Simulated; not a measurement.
The relaxed structure here is a generated cell of InP: the first start was made by placing the elements on the sites of a structure type, and the end was not matched to a known phase here, so it may be hypothetical. Known forms of InP include space group No. 216.

One stationary structure of InP. Method: r2SCAN (plane waves to 500 eV, PAW, scalar-relativistic).

```cif
data_In6P6
_chemical_formula_sum 'In6 P6'
_space_group_name_H-M_alt 'P 1'
_space_group_IT_number 1
_cell_length_a 4.55315
_cell_length_b 4.55315
_cell_length_c 16.45798
_cell_angle_alpha 90.000
_cell_angle_beta 90.000
_cell_angle_gamma 120.000
loop_
_space_group_symop_operation_xyz
  'x, y, z'
loop_
_atom_site_label
_atom_site_type_symbol
_atom_site_fract_x
_atom_site_fract_y
_atom_site_fract_z
_atom_site_occupancy
In1 In 0.33333 0.66667 0.75000 1
In2 In 0.66667 0.33333 0.25000 1
In3 In 0.33333 0.66667 0.08384 1
In4 In 0.66667 0.33333 0.58384 1
In5 In 0.66667 0.33333 0.91616 1
In6 In 0.33333 0.66667 0.41616 1
P1 P 0.33333 0.66667 0.25000 1
P2 P 0.66667 0.33333 0.75000 1
P3 P 0.00000 0.00000 0.06748 1
P4 P 0.00000 0.00000 0.56748 1
P5 P 0.00000 0.00000 0.93252 1
P6 P 0.00000 0.00000 0.43252 1
```

Problem. Find the space group and the Wyckoff positions (tolerance 0.01 Å).

Solution. Space group P6₃/mmc (No. 194); a = 4.553 Å, b = 4.553 Å, c = 16.458 Å, α = 90.00°, β = 90.00°, γ = 120.00°

| atom | site | symmetry | x | y | z |
|---|---|---|---|---|---|
| In | 2d | -6m2 | 0.6667 | 0.3333 | 0.2500 |
| In | 4f | 3m. | 0.3333 | 0.6667 | 0.0838 |
| P | 2c | -6m2 | 0.3333 | 0.6667 | 0.2500 |
| P | 4e | 3m. | 0.0000 | 0.0000 | 0.0675 |

This is the AFLOW prototype AB_hP12_194_df_ce (B18, as in CuS).

Problem. Give the shortest distances between elements (the closest pairs, up to four, under 3.6 Å).

Solution. P–P 2.22 Å; In–P 2.63 Å.

The volume per atom comes out as 24.62 Å³. The band gap is no gap (metallic) and the density of states at the Fermi level is about 0.18 states/eV/atom (0.05 eV Fermi–Dirac broadening, 10×10×3 k-mesh).

No spin polarisation in the result.

The run could not lose the symmetry of its start, so the end can be a saddle point.
